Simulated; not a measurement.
RbI (rock salt, Fm-3m) at seven volumes, plane-wave PAW LDA, scaled uniformly. One row is withheld.

| V (Å³/atom) | P (GPa) | gap on the k-mesh (eV) |
|---|---|---|
| 40.792 | 1.76 | 3.98 |
| 42.137 | 1.06 | 3.90 |
| 43.482 | ? | ? |
| 44.827 | 0.00 | 3.74 |
| 46.172 | -0.40 | 3.68 |
| 47.516 | -0.74 | 3.61 |
| 48.861 | -1.01 | 3.55 |

Task: Fit the shown pressures and predict the withheld one.

Result: P = (3/2)B₀(x^(7/2) − x^(5/2))[1 + (3/4)(B′ − 4)(x − 1)] with x = (V₀/V)^(2/3). Least squares on the six rows gives V₀ = 44.823 Å³/atom, B₀ = 14.6 GPa, B′ = 5.15. At V = 43.482, x = 1.0205 and P = 0.48 GPa. The run itself gave 0.48 GPa.

Task: Do the same for the gap.

Result: A parabola in y = ln(V/V₀) gives E_g = 3.75 + (-2.4)y + (1)y² eV; at y = -0.0304 that is 3.82 eV. The run gave 3.82 eV.

The cell was relaxed with LDA under the symmetry of its start; phonons on a q-mesh show no instability. Spin–orbit coupling is left out wherever it is not named.

Potentials: the later of the program's two PAW sets.
